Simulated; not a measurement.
In r²SCAN in a plane-wave PAW code, BaTiO3 in the orthorhombic phase (Amm2; Ba on 2a, Ti on 2b, O on 4e, O on 2a) relaxes to a = 3.964 Å, b = 5.716 Å, c = 5.748 Å. Ba has 12 nearest neighbours from 2.77 Å (cuboctahedral). Its formation energy from the elements is -3.38 eV/atom, with no fitted shifts.

It is gapped at this level: 2.66 eV (indirect). HSE06 on the same cell gives 3.74 eV. Gap from r²SCAN with spin–orbit coupling: 2.65 eV. Electrons at the band edge weigh 0.54, 0.91, 1.4 mₑ (principal values). The hole mass is 0.91, 1.6, 2.4 mₑ (principal values).

The bulk modulus is 111 GPa. Bader charges are Ba +1.58, Ti +2.29, O -1.31 to -1.28 e.

This is a known low-temperature phase of the composition, computed here at zero pressure and temperature. The cell was relaxed with r²SCAN under the symmetry of its start; its stability against distortions is not shown here. The run is not spin-polarised. The references are the lowest solids computed at this level, not always the standard phases (solids in place of the gases). Spin–orbit coupling is left out wherever it is not named.

Potentials: the later of the program's two PAW sets.
